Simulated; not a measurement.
Consider the following.

SnSe₂:
```yaml
crystal:
  lattice:
    - [-2.81059, 2.81059, 5.57927]
    - [2.81059, -2.81059, 5.57927]
    - [2.81059, 2.81059, -5.57927]
  atoms:
    - { symbol: Sn, position: [0.50000, 0.50000, 0.00000] }
    - { symbol: Sn, position: [0.25000, 0.75000, 0.50000] }
    - { symbol: Se, position: [0.27356, 0.27356, 0.00000] }
    - { symbol: Se, position: [0.02356, 0.52356, 0.50000] }
    - { symbol: Se, position: [0.47644, 0.97644, 0.50000] }
    - { symbol: Se, position: [0.72644, 0.72644, 0.00000] }
```

This is the HSE06-relaxed structure. Cartesian axes are those of the cell as given.

### Question
All from DFT-HSE06 with PAW potentials, unless another level is named. Give the smallest direct gap on the standard path.

### Answer
1.24 eV.

### Question
Next, the band gap?

### Answer
1.02 eV (indirect).

### Question
And the valence-band maximum?

### Answer
off the standard path, at k = (0.172, 0.234, 0.297).

### Question
What about the conduction-band minimum?

### Answer
at Γ.

Space group I4_1/amd (anatase). A made-up cell: these elements were put on the sites of a structure type; neither database checked (COD, Materials Project) lists it. COD files the formula under space group No. 164, 217, so this cell is another polymorph or a model. Whether it is the stable phase at ambient conditions was not checked. Symmetry was held in the HSE06 relaxation; its stability against distortions is not shown here. The hybrid was solved on a coarse mesh, the path and, where they were found, the r²SCAN edge points; its band edges are the extreme levels among these. Spin–orbit coupling is left out wherever it is not named.

Potentials: the later of the program's two PAW sets.
